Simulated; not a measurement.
## CmCo3 (BiF3-type structure)

Computed with an electronic-structure code (plane waves, PAW, 420 eV cutoff): PBEsol, scalar-relativistic, collinear spin, Γ-centred 8×8×8 mesh, 0.05 eV Gaussian smearing; PAW files: the program's generated set soft_2.

```
CELL_PARAMETERS angstrom
0.00000 3.10565 3.10565
3.10565 0.00000 3.10565
3.10565 3.10565 0.00000
ATOMIC_POSITIONS crystal
Cm 0.00000 0.00000 0.00000
Co 0.50000 0.50000 0.50000
Co 0.25000 0.25000 0.25000
Co 0.75000 0.75000 0.75000
```

The start was a prototype's sites filled with these elements, not a measured cell.

Magnetic state: ferrimagnetic, site spin moments Cm 6.44; Co -1.54, -0.98 μB.

At this volume the pressure is -9.5 GPa, so the search was stopped short, and this level's equilibrium lies at a smaller volume.

Path: Γ–X–U | K–Γ–L–W–X, with Γ = (0.000, 0.000, 0.000), X = (0.500, 0.000, 0.500), U = (0.625, 0.250, 0.625), K = (0.375, 0.375, 0.750), L = (0.500, 0.500, 0.500), W = (0.500, 0.250, 0.750) in reciprocal vectors of the calculation's cell.

Question: Is it a metal or an insulator, and if it has a gap, where are the band edges on this path?

Answer: A metal: bands cross the Fermi level.

Levels between -3 and 5 eV from the Fermi level at the path's named points:
```tsv
point	spin	below E_F (eV)	above E_F (eV)
Γ	up	-2.46 -2.37 -2.37 -2.37 -2.13 -2.13 -2.13 -2.11 -2.11 -2.11 -1.33 -1.33 -1.33 -0.96 -0.96 -0.96	0.04 0.04 0.06 0.06 2.14 2.14 2.14
Γ	down	-2.86 -2.86 -2.86 -2.06 -2.06 -2.06 -1.64 -1.64 -1.64 -1.41 -1.41 -1.13 -1.13	0.74 1.14 1.14 1.14 1.62 1.62 1.62 1.83 1.83 1.83
X	up	-2.97 -2.85 -2.68 -2.66 -2.66 -2.53 -2.23 -2.23 -2.15 -1.91 -1.91 -1.14 -0.72 -0.47 -0.47 -0.24 -0.24 -0.13 -0.08	0.03 0.26 0.77 1.58 2.00 2.00 4.64 4.79 4.79
X	down	-2.80 -2.80 -2.79 -2.68 -2.33 -2.02 -2.02 -1.62 -1.46 -1.34 -1.34 -1.15 -0.93 -0.23	0.96 0.96 1.03 1.69 1.71 1.71 1.72 1.83 2.94 2.94
U and K	up	-2.94 -2.92 -2.91 -2.66 -2.59 -2.51 -2.30 -2.25 -2.18 -1.76 -1.34 -1.34 -0.98 -0.80 -0.79 -0.56 -0.19 -0.18 -0.07	0.11 0.28 0.48 0.99 1.78 2.56 4.40 4.98
U and K	down	-2.96 -2.62 -2.53 -2.41 -2.19 -2.09 -1.72 -1.53 -1.38 -1.29 -1.21 -1.04 -0.21	0.00 1.14 1.41 1.59 1.73 1.77 1.78 1.79 2.33 2.89
L	up	-2.90 -2.90 -2.74 -2.38 -2.38 -2.32 -2.30 -2.30 -2.10 -1.64 -1.64 -1.56 -1.26 -1.26 -1.10 -1.10 -1.04	0.02 0.02 0.34 0.34 0.78 1.49 1.49 4.10 4.57 4.57
L	down	-2.89 -2.75 -2.75 -2.38 -2.38 -2.23 -2.23 -2.11 -1.44 -1.44 -1.05 -1.05 -0.47	1.07 1.34 1.34 1.52 1.52 1.63 1.81 1.81 1.87 4.69
W	up	-2.84 -2.70 -2.70 -2.58 -2.53 -2.36 -2.36 -2.20 -1.33 -1.33 -1.14 -1.14 -0.91 -0.69 -0.69 -0.69 -0.04 -0.04 -0.04	0.51 0.53 1.10 1.10 3.85 3.85 4.78 4.89
W	down	-2.69 -2.54 -2.54 -2.13 -2.05 -2.05 -1.94 -1.87 -1.25 -1.25 -1.14 -0.86 -0.26	0.21 0.21 1.68 1.68 1.71 1.75 1.75 1.77 1.85 4.38 4.38
```

Without a U the 5f levels of Cm lie too near the Fermi level, so their share of the states there, and what hangs on it, is overstated. These numbers lack spin–orbit coupling. The run wasn't fully tested for a lower electronic state. Site moments are of spin, integrated over atomic spheres. The antiparallel order was set by the start and isn't a prediction.

Cost: the run behind this (4 atoms in its input, 3 SCF iterations) took 6.5 s on 4 threads (processor not recorded). The program was a development build.
